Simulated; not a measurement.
Al$_{2}$Au:
```cif
data_Al2Au
_chemical_formula_sum 'Al2 Au1'
_space_group_name_H-M_alt 'P 1'
_space_group_IT_number 1
_cell_length_a 4.24408
_cell_length_b 4.24408
_cell_length_c 4.24408
_cell_angle_alpha 60.000
_cell_angle_beta 60.000
_cell_angle_gamma 60.000
loop_
_space_group_symop_operation_xyz
  'x, y, z'
loop_
_atom_site_label
_atom_site_type_symbol
_atom_site_fract_x
_atom_site_fract_y
_atom_site_fract_z
_atom_site_occupancy
Al1 Al 0.25000 0.25000 0.25000 1
Al2 Al 0.75000 0.75000 0.75000 1
Au1 Au 0.00000 0.00000 0.00000 1
```

Relaxed with PBEsol.

### Question
Decompose the optical modes at the zone centre into irreducible representations, and say which are infrared and Raman allowed.

### Answer
Point group m-3m: Γ_opt = T1u + T2g. Infrared: T1u. Raman: T2g.

### Question
Assign frequencies (DFPT, plane-wave PAW PBEsol).

### Answer
T1u 229, T2g 263 cm⁻¹.

Space group Fm-3m (fluorite or antifluorite type). The cell was relaxed with PBEsol under the symmetry of its start. As this level gives no gap, phonon frequencies hold no LO–TO term and depend on the k-mesh and smearing (Fermi–Dirac, 0.1 eV here). Spin–orbit coupling is left out wherever it is not named.

Potentials: the earlier of the program's two PAW sets. The files were generated under PBE; for other functionals the program regenerates the frozen cores, and for LDA and PBEsol the local potential too.
